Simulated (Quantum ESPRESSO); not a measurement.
Field gradients of NaYF$_{4}$ from a PBE PAW density (pw.x of a modified build of Quantum ESPRESSO, JTH datasets) with the all-electron reconstruction of Petrilli and co-workers, 30 Ha, k-mesh 6×6×4 through Γ:

```yaml
crystal:
  lattice:
    - [3.78100, 0.00000, 0.00000]
    - [0.00000, 3.78100, 0.00000]
    - [0.00000, 0.00000, 5.42658]
  atoms:
    - { symbol: Na, position: [0.00000, 0.00000, 0.00000] }
    - { symbol: Y, position: [0.50000, 0.50000, 0.50000] }
    - { symbol: F, position: [0.50000, 0.00000, 0.73387] }
    - { symbol: F, position: [0.50000, 0.00000, 0.26613] }
    - { symbol: F, position: [0.00000, 0.50000, 0.73387] }
    - { symbol: F, position: [0.00000, 0.50000, 0.26613] }
```
The geometry is a computed Materials Project entry, not a measured one. It is NaYF4 in P4/mmm; whether this form has been observed was not checked. Stability against distortions was not tested. The run has no spin polarisation.

Vzz is the sum of three terms, each taken along its main axis: the smooth valence density, the ions (nucleus and frozen core) with the augmentation charges of all other spheres, and the all-electron minus smooth density in the atom's own sphere. The split hangs on the datasets.  Cores are frozen. Against all-electron runs on small test molecules, this scheme's |Vzz| missed by −6 to +4 % (−29 % in KF) on F. Na, Y had no test against all-electron runs.

```tsv
site	smooth valence density	ions and other spheres	own sphere	Vzz (a.u.)
Na (atom 1)	-0.114	0.113	(withheld)	(withheld)
Y (atom 2)	0.107	-0.105	(withheld)	(withheld)
F (atoms 3, 4, 5, 6)	-0.121	0.170	(withheld)	(withheld)
```

**Question.** What belongs in the gaps?

**Answer.** 
- Na (atom 1), own sphere: -0.020
- Na (atom 1), Vzz (a.u.): -0.021
- Y (atom 2), own sphere: 0.216
- Y (atom 2), Vzz (a.u.): 0.217
- F (atoms 3, 4, 5, 6), own sphere: 0.222
- F (atoms 3, 4, 5, 6), Vzz (a.u.): 0.271
